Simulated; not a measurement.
**A decomposition energy, worked out: Tl2F**

Method: DFT PBE, scalar-relativistic, plane waves, PAW. All cells share a 420 eV cutoff and Γ-centred k meshes spaced at most about 0.3 Å⁻¹ (about 0.25 or finer for metals, 2π included). No spin polarisation.

Energies over the elements count from the elements' standard structures at the same level (F₂ as a molecule), with no fitted energy shifts.

Temperature and zero-point effects are left out. No dispersion correction is applied, so the spacing and binding between layers, chains or molecules are poorly described (TlF Pbcm). These runs have no spin–orbit coupling, which can matter for Tl. In Tl2F P6/mmm an odd number of electrons in the primitive cell allows no gap without spin; a larger cell or a magnetic state could open one.

A trial structure of Tl2F (reached from: EuHg2 type (P6/mmm); relaxed: space group P6/mmm (No. 191), a = 5.214 Å, c = 3.284 Å) has a formation energy of -0.638 eV/atom. At its composition the lowest mixture among the elements and 4 reference phases computed alike (others may be missing) consists of these:

| phase | source | ΔE_f (eV/atom) |
| --- | --- | --- |
| Tl (solid) | element | -0.006 |
| TlF (Pbcm) | Materials Project | -1.731 |

The lowest database cell of Tl (-0.006) lies slightly below the reference, hence the non-zero entry.

Question: Write the balanced decomposition and find its energy per atom, per formula unit and per mole of formula units.

Answer: Balancing Tl and F gives Tl2F → Tl + TlF. The left side holds 3 atoms, and the products take 1/3 (Tl) and 2/3 (TlF) of them. The mixture therefore lies at 1/3 × (-0.006) + 2/3 × (-1.731) = -1.156 eV/atom. The reaction energy is -1.156 − (-0.638) = -0.518 eV/atom. Times 3 atoms that is -1.554 eV per Tl2F, and times 96.485 it is -150 kJ per mole of Tl2F. Decomposition is downhill, so the trial structure is unstable against this mixture.
